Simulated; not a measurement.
W2CCl2:
```
CELL_PARAMETERS angstrom
      3.36682     0.00000     0.00000
     -1.68341     2.91575     0.00000
      0.00000     0.00000    37.00000
ATOMIC_POSITIONS crystal
  Cl 0.33333 0.66667 0.42712
  W  0.66667 0.33333 0.47546
  C  0.00000 0.00000 0.50000
  W  0.33333 0.66667 0.52454
  Cl 0.66667 0.33333 0.57288
```
Free-standing layer in the xy plane with vacuum along z and no interaction between images.

Relaxed with r²SCAN+D4.

Q: Tabulate the total density of states from the unnamed program at the r²SCAN+D4 level (PAW).

A: States/eV per cell of 5 atoms, means over 0.25 eV bins, energy of the bin centre from the valence-band maximum.

```
E (eV)  total
------  -----
-7.87    1.64
-7.62    4.58
-7.37    2.33
-7.12    4.89
-6.87    6.90
-6.62    3.13
-6.37    4.63
-6.12    3.63
-5.87    4.94
-5.62    5.13
-5.37    7.15
-5.12    5.15
-4.87    5.53
-4.62    3.69
-4.37    1.00
-4.12    1.31
-3.87    1.36
-3.62    2.33
-3.37    1.85
-3.12    1.02
-2.87    1.00
-2.62    1.22
-2.37    1.43
-2.12    1.37
-1.87    1.02
-1.62    0.90
-1.37    0.86
-1.12    0.65
-0.87    0.37
-0.62    1.58
-0.37    3.47
-0.12    1.95
0.13     0.98
0.38     2.41
0.63     3.24
0.88     5.24
1.13     3.67
1.38     0.78
1.63     0.64
1.88     5.59
2.13     3.68
2.38     3.94
2.63     3.02
2.88     1.49
3.13     1.89
3.38     3.12
3.63     2.36
3.88     3.00
```

The layer is not a metal at this level: its gap of 0.14 eV is narrower than one bin and so does not show in the table.

Space group P-3m1 (M2XT2 MXene (fcc sites)-type). The layer was typed in or built on a layer type; whether it exists free-standing was not checked. Symmetry was held in the r²SCAN+D4 relaxation; its stability against distortions is not shown here. No spin polarisation was allowed. Spin–orbit coupling is left out wherever it is not named.

Potentials: the later of the program's two PAW sets.
